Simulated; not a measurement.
Relaxed-ion elastic tensor of K3AuO (anti-perovskite, Pm-3m) in GPa (Voigt order), r²SCAN (plane waves, PAW); density 3.85 g/cm³, 28.52 Å³ per atom.

```
48.2   8.6   8.6   0.0   0.0   0.0
 8.6  48.2   8.6   0.0   0.0   0.0
 8.6   8.6  48.2   0.0   0.0   0.0
 0.0   0.0   0.0   9.8   0.0   0.0
 0.0   0.0   0.0   0.0   9.8   0.0
 0.0   0.0   0.0   0.0   0.0   9.8
```

Task: Is the crystal mechanically stable?

Result: Yes: the smallest eigenvalue of C is 9.8 GPa.

Task: Work out the Voigt, Reuss and Hill averages.

Result: K_V = 21.8, K_R = 21.8, K_H = 21.8; G_V = 13.8, G_R = 12.2, G_H = 13.0 GPa.

Task: Give Young's modulus, Poisson's ratio, Pugh's ratio and the universal anisotropy index.

Result: E = 9KG/(3K + G) = 32.5 GPa; ν = 0.25; K/G = 1.68 (near the Pugh limit of 1.75, no verdict); A_U = 5G_V/G_R + K_V/K_R − 6 = 0.62.

Task: Estimate the sound speeds and the Debye temperature.

Result: v_l = √((K + 4G/3)/ρ) = 3190 m/s, v_t = √(G/ρ) = 1840 m/s, mean 2040 m/s; Θ = (h/k)(3n/4πV)^(1/3) v_m = 199 K.

Task: Give the Zener ratio and Young's modulus along [100], [110] and [111].

Result: A = 2C44/(C11 − C12) = 0.49; 1/E = S11 − 2(S11 − S12 − S44/2)Γ with Γ = 0, 1/4, 1/3 gives 45.6, 28.6, 25.5 GPa.

Task: Solve the Christoffel equation for the three sound speeds along [100], [110], [111].

Result: Eigenvalues of C_ijkl n_j n_l equal ρv². In km/s, slowest first: [100] 1.59, 1.59, 3.54; [110] 1.59, 2.27, 3.15; [111] 2.07, 2.07, 3.01.

The workflow started from a Materials Project entry (that database holds measured and hypothetical structures alike); the Crystallography Open Database files this formula in space group No. 221, but the cells were not matched. Its standing as an ambient phase is unchecked. Symmetry was held in the r²SCAN relaxation; its stability against distortions is not shown here. Spin–orbit coupling is left out wherever it is not named.

Potentials: the later of the program's two PAW sets.
